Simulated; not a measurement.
Relaxed structure of Si(CH3)4 on the (010) surface of P, one molecule per 83.1 Å² (the molecule's atoms stand last):

```
CELL_PARAMETERS angstrom
9.96757 0.00000 0.00000
0.00000 8.33373 0.00000
0.00000 0.00000 24.96125
ATOMIC_POSITIONS crystal
P 0.16667 0.46405 0.32050
P 0.16667 0.96405 0.32050
P 0.50000 0.46405 0.32050
P 0.50000 0.96405 0.32050
P 0.83333 0.46405 0.32050
P 0.83333 0.96405 0.32050
P 0.33333 0.28595 0.32050
P 0.33333 0.78595 0.32050
P 0.66667 0.28595 0.32050
P 0.66667 0.78595 0.32050
P 0.00000 0.28595 0.32050
P 0.00000 0.78595 0.32050
P 0.50017 0.03612 0.40668
P 0.49995 0.53642 0.40662
P 0.83322 0.03614 0.40666
P 0.83347 0.53635 0.40652
P 0.16665 0.03605 0.40673
P 0.16669 0.53677 0.40673
P 0.33338 0.21328 0.40676
P 0.33341 0.71403 0.40667
P 0.66671 0.21371 0.40683
P 0.66674 0.71376 0.40640
P 0.99996 0.21335 0.40676
P 0.99991 0.71396 0.40668
C 0.66378 0.71631 0.64756
Si 0.66547 0.71185 0.57203
C 0.81692 0.82464 0.54706
C 0.67240 0.49627 0.54926
C 0.50838 0.81088 0.54616
H 0.75438 0.65986 0.66416
H 0.57644 0.65167 0.66358
H 0.65945 0.84008 0.66269
H 0.82141 0.82574 0.50302
H 0.91055 0.77088 0.56186
H 0.81447 0.95029 0.56046
H 0.76345 0.43691 0.56428
H 0.58536 0.42870 0.56418
H 0.67300 0.48489 0.50534
H 0.41821 0.74293 0.55753
H 0.49810 0.93307 0.56236
H 0.50957 0.82099 0.50217
```

Level of theory: DFT PBE+D3(BJ), scalar-relativistic, plane waves, PAW. Plane waves to 420 eV, a k mesh through Γ of 2×3×1 on the computed 41-atom cell and Gaussian smearing (0.10 eV); no spin polarisation. The cell repeats along c with a dipole correction in the vacuum.

The slab and the molecular layer are also computed alone at these places.

(1) How does the adsorption energy per molecule split into interaction and deformation?

(2) How much charge moves across the plane at z = 11.34 Å, midway between slab and molecule?

(3) How does the density difference (whole less rigid parts, positive where electrons gather), summed over the plane, run along c?

Results:

(1) E_ads = -0.481 eV: interaction of the rigid parts -0.476 eV, deformation of the slab +0.009 eV, deformation of the molecule with its lateral interactions -0.014 eV.

(2) No net charge (under 0.01 e); half the integral of |Δρ| is 0.05 e.

(3)
```json
{"z (Å)": "6.10", "Δρ (e/Å)": "0.001"}
{"z (Å)": "6.24", "Δρ (e/Å)": "0.001"}
{"z (Å)": "6.52", "Δρ (e/Å)": "0.002"}
{"z (Å)": "6.66", "Δρ (e/Å)": "0.002"}
{"z (Å)": "6.80", "Δρ (e/Å)": "0.002"}
{"z (Å)": "7.07", "Δρ (e/Å)": "0.001"}
{"z (Å)": "7.21", "Δρ (e/Å)": "0.000"}
{"z (Å)": "7.35", "Δρ (e/Å)": "-0.001"}
{"z (Å)": "7.63", "Δρ (e/Å)": "-0.004"}
{"z (Å)": "7.77", "Δρ (e/Å)": "-0.005"}
{"z (Å)": "7.90", "Δρ (e/Å)": "-0.004"}
{"z (Å)": "8.18", "Δρ (e/Å)": "0.000"}
{"z (Å)": "8.32", "Δρ (e/Å)": "0.003"}
{"z (Å)": "8.60", "Δρ (e/Å)": "0.003"}
{"z (Å)": "8.74", "Δρ (e/Å)": "0.003"}
{"z (Å)": "8.88", "Δρ (e/Å)": "0.001"}
{"z (Å)": "9.15", "Δρ (e/Å)": "-0.002"}
{"z (Å)": "9.29", "Δρ (e/Å)": "-0.003"}
{"z (Å)": "9.43", "Δρ (e/Å)": "-0.004"}
{"z (Å)": "9.71", "Δρ (e/Å)": "-0.001"}
{"z (Å)": "9.85", "Δρ (e/Å)": "0.003"}
{"z (Å)": "9.98", "Δρ (e/Å)": "0.009"}
{"z (Å)": "10.26", "Δρ (e/Å)": "0.016"}
{"z (Å)": "10.40", "Δρ (e/Å)": "0.015"}
{"z (Å)": "10.54", "Δρ (e/Å)": "0.012"}
{"z (Å)": "10.82", "Δρ (e/Å)": "0.002"}
{"z (Å)": "10.96", "Δρ (e/Å)": "-0.001"}
{"z (Å)": "11.09", "Δρ (e/Å)": "-0.001"}
{"z (Å)": "11.37", "Δρ (e/Å)": "0.003"}
{"z (Å)": "11.51", "Δρ (e/Å)": "0.006"}
{"z (Å)": "11.65", "Δρ (e/Å)": "0.007"}
{"z (Å)": "11.93", "Δρ (e/Å)": "0.002"}
{"z (Å)": "12.06", "Δρ (e/Å)": "-0.003"}
{"z (Å)": "12.20", "Δρ (e/Å)": "-0.010"}
{"z (Å)": "12.48", "Δρ (e/Å)": "-0.023"}
{"z (Å)": "12.62", "Δρ (e/Å)": "-0.024"}
{"z (Å)": "12.90", "Δρ (e/Å)": "-0.012"}
{"z (Å)": "13.04", "Δρ (e/Å)": "-0.004"}
{"z (Å)": "13.17", "Δρ (e/Å)": "0.005"}
{"z (Å)": "13.45", "Δρ (e/Å)": "0.008"}
{"z (Å)": "13.59", "Δρ (e/Å)": "0.001"}
{"z (Å)": "13.73", "Δρ (e/Å)": "-0.005"}
{"z (Å)": "14.01", "Δρ (e/Å)": "-0.005"}
{"z (Å)": "14.14", "Δρ (e/Å)": "-0.003"}
{"z (Å)": "14.28", "Δρ (e/Å)": "0.000"}
{"z (Å)": "14.56", "Δρ (e/Å)": "0.003"}
{"z (Å)": "14.70", "Δρ (e/Å)": "0.003"}
{"z (Å)": "14.84", "Δρ (e/Å)": "0.003"}
{"z (Å)": "15.12", "Δρ (e/Å)": "0.002"}
{"z (Å)": "15.25", "Δρ (e/Å)": "0.001"}
{"z (Å)": "15.39", "Δρ (e/Å)": "0.001"}
{"z (Å)": "15.67", "Δρ (e/Å)": "0.000"}
{"z (Å)": "15.81", "Δρ (e/Å)": "0.000"}
{"z (Å)": "15.95", "Δρ (e/Å)": "0.000"}
{"z (Å)": "16.22", "Δρ (e/Å)": "0.000"}
{"z (Å)": "16.36", "Δρ (e/Å)": "0.000"}
{"z (Å)": "16.50", "Δρ (e/Å)": "0.000"}
{"z (Å)": "16.78", "Δρ (e/Å)": "0.000"}
{"z (Å)": "16.92", "Δρ (e/Å)": "0.000"}
{"z (Å)": "17.20", "Δρ (e/Å)": "0.000"}
{"z (Å)": "17.33", "Δρ (e/Å)": "0.000"}
{"z (Å)": "17.47", "Δρ (e/Å)": "0.000"}
{"z (Å)": "17.75", "Δρ (e/Å)": "0.000"}
{"z (Å)": "17.89", "Δρ (e/Å)": "0.000"}
{"z (Å)": "18.03", "Δρ (e/Å)": "0.000"}
{"z (Å)": "18.30", "Δρ (e/Å)": "0.000"}
{"z (Å)": "18.44", "Δρ (e/Å)": "0.000"}
{"z (Å)": "18.58", "Δρ (e/Å)": "0.000"}
{"z (Å)": "18.86", "Δρ (e/Å)": "0.000"}
{"z (Å)": "19.00", "Δρ (e/Å)": "0.000"}
```

Wall-clock times, where recorded: PBE+D3(BJ) single point (3 runs, 17 to 41 atoms), 17 to 49 s each on 4 threads; PBE+D3(BJ) cell relaxation (4 atoms), 1.7 min on one thread; PBE+D3(BJ) relaxation (5 runs, 17 to 41 atoms), 24 s to 24 min each on 4 threads. They ran on various Arm Neoverse and Intel Xeon processors. Launch command of the longest: `dft run input.yaml --threads 4 --pin off --max-ram 10240MiB --backend cpu --events-out ev --progress --plain --runs-dir out`. Each time covers all that its run computed. The hosts were shared, so the times are rough. The program was a development build.
